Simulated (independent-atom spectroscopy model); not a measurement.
## Angle-resolved photoemission from 0.47 nm HfN on Si

Model calculation of the angle-resolved photoelectron peak ratio of a uniform film on a substrate, with effective attenuation lengths from TPP-2M inelastic mean free paths (nominal band gaps) corrected for elastic scattering by the single-scattering albedo, Dirac-Hartree-Slater cross sections, magic-angle geometry in the dipole approximation. Angles are from the surface normal. Film HfN (12.93 g/cm³) on Si (2.33 g/cm³), photon energy 5414.7 eV, peaks Hf 3d5/2 (film) and Si 1s (substrate).

Attenuation lengths: 3.77 nm for the film peak in the film, 3.61 nm for the substrate peak in the film and 6.42 nm in the substrate.

The ratio is R = R∞·[1 − exp(−d/(L_f cos θ))]/exp(−d/(L_s cos θ)), with L_f and L_s the first two lengths and R∞ = 1.531 the ratio of the bulk signals, which holds the third.

```tsv
emission angle (°)	film/substrate ratio
0	0.204
10	0.208
20	0.218
30	0.239
40	0.273
45	0.297
50	0.330
55	0.375
```
